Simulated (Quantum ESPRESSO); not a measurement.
```yaml
crystal:
  lattice:
    - [8.66039, 0.00000, 0.00000]
    - [0.00000, 8.66039, 0.00000]
    - [0.00000, 0.00000, 6.36120]
  atoms:
    - { symbol: Cs, position: [0.00000, 0.50000, 0.00000] }
    - { symbol: Cs, position: [0.50000, 0.00000, 0.00000] }
    - { symbol: Sn, position: [0.50000, 0.50000, 0.50000] }
    - { symbol: Sn, position: [0.00000, 0.00000, 0.50000] }
    - { symbol: I, position: [0.80659, 0.69341, 0.50000] }
    - { symbol: I, position: [0.19341, 0.30659, 0.50000] }
    - { symbol: I, position: [0.30659, 0.80659, 0.50000] }
    - { symbol: I, position: [0.69341, 0.19341, 0.50000] }
    - { symbol: I, position: [0.50000, 0.50000, 0.00000] }
    - { symbol: I, position: [0.00000, 0.00000, 0.00000] }
```
Geometry: a computed entry of the Materials Project; it was not checked against measured cells. It is CsSnI3 in P4/mbm; whether this form has been observed was not checked. Stability against distortions was not tested.

A lattice sum over point charges, one formal value an element (Cs +1, Sn +2, I -1), with no Sternheimer factor, costs far less than a self-consistent run. Taken along the main axis of each site's self-consistent tensor, it gives:

```json
[
 {"site": "Cs (atoms 1, 2)", "V along that axis, point charges (a.u.)": "0.003"},
 {"site": "Sn (atoms 3, 4)", "V along that axis, point charges (a.u.)": "0.001"},
 {"site": "I1 (atoms 5, 6, 7, 8)", "V along that axis, point charges (a.u.)": "0.024"},
 {"site": "I2 (atoms 9, 10)", "V along that axis, point charges (a.u.)": "0.024"}
]
```

### Question
How do the values of the PAW reconstruction of the field gradient on a scalar-relativistic PBE ground state (a modified build of Quantum ESPRESSO, JTH datasets) compare?

### Answer
```
site  Vzz, PAW (a.u.)  PAW over point charges
----  ---------------  ----------------------
Cs              0.379                       –
Sn              0.253                       –
I1              3.825                     160
I2              3.881                     160
```
  Cores are frozen. Cs, Sn, I had no test against all-electron runs. Spin–orbit coupling is left out, a limit on Cs, Sn, I.
